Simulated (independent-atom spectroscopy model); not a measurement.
**Data sheet for TbC₂ from an independent-atom model**

Density 7.237 g/cm³ (from a cell in the Crystallography Open Database); formula mass 183 g/mol; mass fractions Tb 86.9 %, C 13.1 %.

**X-ray fluorescence.** Calculated with the Sherman equation for a thick sample under monochromatic light: primary fluorescence only, ideal detector. Only a fixed set of main lines is modelled (Kα, Kβ; from Sc Lℓ, Lη, Lα, Lβ1-4,6,15, Lγ1-3; from Gd Mα and Mβ, which are rough), and Siegbahn partners within 80 eV are merged at their weighted mean. Lines under 1 keV or 0.3 % are left out.

Conditions: 15 keV photons, incidence 60°, take-off 40° from the surface.

| energy (keV) | assignment | relative intensity | depth (μm) |
| --- | --- | --- | --- |
| 1.239 | Tb Mα1,2 | 0.88 | 0.55 |
| 5.546 | Tb Lℓ | 3.3 | 2.8 |
| 6.269 | Tb Lα1,2 | 100.0 | 3.5 |
| 6.284 | Tb Lη | 1.6 | 3.5 |
| 6.940 | Tb Lβ4 | 14.1 | 4.2 |
| 6.977 | Tb Lβ1 | 73.9 | 4.3 |
| 7.097 | Tb Lβ3 | 20.7 | 4.4 |
| 7.116 | Tb Lβ6 | 1.2 | 4.4 |
| 7.367 | Tb Lβ2,15 | 22.5 | 4.7 |
| 8.105 | Tb Lγ1 | 8.2 | 2.7 |
| 8.413 | Tb Lγ2,3 | 4.4 | 2.3 |

The depth is the 1/e sampling depth of each line in this geometry.

**Photoelectron survey.** Simulated without chemical shifts from Dirac-Slater cross sections, dipole angular factors and TPP-2M paths; analyser transmission is flat. The TPP-2M gap parameter is set to 0, which shortens the paths if the solid is an insulator. Listed are full shells bound by more than 14 eV, with kinetic energy above 150 eV and area above 1 % of the strongest (a doublet is listed only if both partners pass the cuts on binding and kinetic energy, and then whole if its stronger partner passes 1 %); Auger lines and the 2s levels of N, O and F are left out, and shallow levels are bands in real solids.

Conditions: photon energy 1486.7 eV, 90° between source and analyser.

```
binding energy (eV)  assignment  relative intensity
               22.6    Tb 5p3/2                 4.6
               28.7    Tb 5p1/2                 2.3
               45.6       Tb 5s                 2.5
              150.5       Tb 4d                80.8
              284.1    Tb 4p3/2                29.3
              284.2        C 1s                15.3
              322.4    Tb 4p1/2                13.2
              396.0       Tb 4s                11.2
             1241.1    Tb 3d5/2               100.0
             1276.9    Tb 3d3/2                62.0
```

**Electron mean free paths.** Calculated: TPP-2M for λ, Dirac partial waves of free atoms for elastic scattering, and the effective attenuation length L = λ(1 − 0.738 ω), ω being the single-scattering albedo. The TPP-2M gap parameter is set to 0, which shortens the paths if the solid is an insulator. Both formulas are extrapolated above 2 keV.

TPP-2M valence count per formula unit: 17; free-electron plasmon energy 23.6 eV.

| energy (eV) | inelastic λ (nm) | elastic (nm) | transport (nm) | albedo | attenuation length (nm) |
| --- | --- | --- | --- | --- | --- |
| 100 | 0.478 | 0.251 | 1.11 | 0.301 | 0.371 |
| 200 | 0.618 | 0.385 | 1.85 | 0.250 | 0.504 |
| 1000 | 1.77 | 0.982 | 5.59 | 0.240 | 1.46 |
| 1180 | 2.01 | 1.09 | 6.72 | 0.230 | 1.67 |
| 1200 | 2.03 | 1.10 | 6.85 | 0.229 | 1.69 |
| 1400 | 2.29 | 1.20 | 8.12 | 0.220 | 1.92 |
| 2800 | 3.96 | 1.84 | 19.1 | 0.172 | 3.45 |
| 5000 | 6.35 | 2.64 | 41.9 | 0.132 | 5.74 |
